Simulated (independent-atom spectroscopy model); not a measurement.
Simulated for a thin foil from relativistic binary-encounter-Bethe cross sections with tabulated yields, Coster-Kronig feeding and branching; no absorption or detector response. Only a fixed set of main lines is modelled (Kα, Kβ; from Sc Lℓ, Lη, Lα, Lβ1-4,6,15, Lγ1-3; from Gd Mα and Mβ, which are rough), and Siegbahn partners within 80 eV are merged at their weighted mean. Lines under 0.5 % are left out. Conditions: 200 keV beam, spectrum up to 20 keV.

**Question.** Every element of the compound shows at least one peak. Which elements are present, and in what ratio?

```
energy (keV)  relative intensity
       2.050               100.0
       2.127                46.6
       3.188                 2.5
       3.437                0.85
       3.604                67.7
       3.844                29.6
       3.915                11.4
       3.954                 2.3
       3.980                0.53
       4.101                 8.5
       4.331                0.73
       4.349                 3.8
       4.465                58.8
       4.600                 2.3
       4.827                26.2
       4.897                10.3
       4.994                0.51
       5.157                 9.3
       5.531                 4.2
       5.804                 2.4
       8.266                 3.2
       9.362                 6.6
       9.443                57.8
       9.975                0.64
      10.840                0.78
      10.854                 3.0
      11.071                23.6
      11.235                 3.6
      11.248                11.9
      12.942                 4.6
      13.273                0.77
      13.361                0.97
```

In this model the signal per atom, relative to the largest, is 1.00 for the peak at 2.050, 0.677 for the peak at 3.604, 0.588 for the peak at 4.465.

**Answer.** BaSbPt. Assignments: 2.050 Pt Mα1,2, 2.127 Pt Mβ, 3.188 Sb Lℓ, 3.437 Sb Lη, 3.604 Sb Lα1,2, 3.844 Sb Lβ1, 3.915 Sb Lβ3,4, 3.954 Ba Lℓ, 3.980 Sb Lβ6, 4.101 Sb Lβ2,15, 4.331 Ba Lη, 4.349 Sb Lγ1, 4.465 Ba Lα1,2, 4.600 Sb Lγ2,3, 4.827 Ba Lβ1, 4.897 Ba Lβ3,4, 4.994 Ba Lβ6, 5.157 Ba Lβ2,15, 5.531 Ba Lγ1, 5.804 Ba Lγ2,3, 8.266 Pt Lℓ, 9.362 Pt Lα2, 9.443 Pt Lα1, 9.975 Pt Lη, 10.840 Pt Lβ6, 10.854 Pt Lβ4, 11.071 Pt Lβ1, 11.235 Pt Lβ3, 11.248 Pt Lβ2,15, 12.942 Pt Lγ1, 13.273 Pt Lγ2, 13.361 Pt Lγ3. Intensity over signal per atom gives Pt 100.0/1.00 ≈ 100, Sb 67.7/0.677 ≈ 100, Ba 58.8/0.588 ≈ 100, in the ratio 1 : 1 : 1.
